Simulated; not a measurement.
CuCl:
```cif
data_Cl4Cu4
_chemical_formula_sum 'Cu4 Cl4'
_space_group_name_H-M_alt 'F-43m'
_space_group_IT_number 216
_space_group_name_Hall 'F -4 2 3'
_cell_length_a 5.35746
_cell_length_b 5.35746
_cell_length_c 5.35746
_cell_angle_alpha 90.000
_cell_angle_beta 90.000
_cell_angle_gamma 90.000
loop_
_atom_site_label
_atom_site_type_symbol
_atom_site_symmetry_multiplicity
_atom_site_Wyckoff_symbol
_atom_site_fract_x
_atom_site_fract_y
_atom_site_fract_z
_atom_site_occupancy
Cu1 Cu 4 a 0.00000 0.00000 0.00000 1
Cl1 Cl 4 c 0.25000 0.25000 0.25000 1
```
(The calculation used a cell of 2 atoms; values per cell refer to that cell.)

Relaxed with r²SCAN.

**Question.** Decompose the optical modes at the zone centre into irreducible representations, and say which are infrared and Raman allowed.

**Answer.** Point group -43m: Γ_opt = T2. Infrared: T2. Raman: T2.

**Question.** Assign frequencies (DFPT, DFT-r²SCAN with PAW potentials; without the LO–TO term).

**Answer.** T2 156 cm⁻¹.

Symmetry was held in the r²SCAN relaxation; phonons on a q-mesh show no instability. No spin polarisation was allowed.

Potentials: the later of the program's two PAW sets.
